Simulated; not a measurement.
Phonons of a relaxed structure of HfN by density-functional perturbation theory (low response-accuracy setting, no LO–TO term) at Γ and zone-boundary points with q components 0 or ½ of the primitive reciprocal vectors. Computed with r2SCAN (plane waves to 500 eV, PAW, scalar-relativistic). Γ-centred k-mesh 18×18×18, Fermi–Dirac smearing 0.05 eV. The values are rounded to 5 cm⁻¹; in metals and narrow-gap cells they move by 10 % and more with mesh and smearing.

```
CELL_PARAMETERS angstrom
      0.00000     2.26297     2.26297
      2.26297     0.00000     2.26297
      2.26297     2.26297     0.00000
ATOMIC_POSITIONS crystal
  N  0.00000 0.00000 0.00000
  Hf 0.50000 0.50000 0.50000
```

Space group Fm-3m (No. 225), rock salt type.

```csv
q,wavenumbers (cm⁻¹; i marks imaginary)
Γ,"0 (×3), 490 (×3)"
"L (½, 0, 0)","115 (×2), 130, 485, 520 (×2)"
"X (½, ½, 0)","145 (×2), 155, 460, 505 (×2)"
```

No instability shows at these points (nothing beyond 15i cm⁻¹, the threshold used here). Other wavevectors were not sampled, so this does not prove stability.

The run was not spin-polarised, which suits HfN, a non-magnetic metal. The odd number of electrons in the primitive cell means a partly filled band here, not a magnetic moment.
